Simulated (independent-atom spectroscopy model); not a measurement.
k-ratios are calculated against notional pure-element standards by Monte Carlo with 8000 tracks; absorption is included, secondary fluorescence is not, and H to Be give no line.

Task: At 20 keV and take-off angle 40° a compound of density 8.72 g/cm³ gives the k-ratios Ca Kα 0.0863, Sn Lα 0.437, Ir Mα 0.349. It holds only these elements. What is its simplest formula?

Result: The composition follows by iterating the matrix correction: CaSn₂Ir, with mass fractions Ca 8.5 %, Sn 50.5 %, Ir 40.9 %. The matrix corrections, mass fraction over k-ratio, are Ca 0.99, Sn 1.16, Ir 1.17; the escaping fractions of the generated X-rays are Ca 0.76, Sn 0.72, Ir 0.59.

Run: 0.86 s of CPU time on 1 thread of Intel(R) Xeon(R) Processor @ 2.60GHz (shared host), peak memory 0.87 GiB. The time includes the standards where they had not yet been cached.
